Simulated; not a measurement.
Data:

CoAgO2:
```
CELL_PARAMETERS angstrom
      2.84276     0.00000     0.00000
     -1.42138     2.46190     0.00000
      0.00000     0.00000    12.24269
ATOMIC_POSITIONS crystal
  Co 0.00000 0.00000 0.00000
  Co 0.00000 0.00000 0.50000
  Ag 0.66667 0.33333 0.75000
  Ag 0.33333 0.66667 0.25000
  O  0.66667 0.33333 0.57725
  O  0.33333 0.66667 0.42275
  O  0.33333 0.66667 0.07725
  O  0.66667 0.33333 0.92275
```

This is the PBEsol-relaxed structure.

Problem. All from the unnamed program at the PBEsol level (PAW), unless another level is named. Predict the electronic dielectric constant ε∞ (DFPT).

Solution. 17.7 (xx = yy), 23.2 (zz).

Problem. What about the static dielectric constant ε0 (ions relaxed, cell fixed)?

Solution. 19.9 (xx = yy), 24.5 (zz).

Space group P6_3/mmc. The first step of the workflow began from a Materials Project structure, measured or hypothetical; the Crystallography Open Database copy checked does not list it. Its standing as an ambient phase is unchecked. The cell was relaxed with PBEsol under the symmetry of its start; phonons on a q-mesh show no instability. No spin polarisation was allowed. No Hubbard U is applied. Spin–orbit coupling is left out wherever it is not named.

Potentials: the later of the program's two PAW sets.
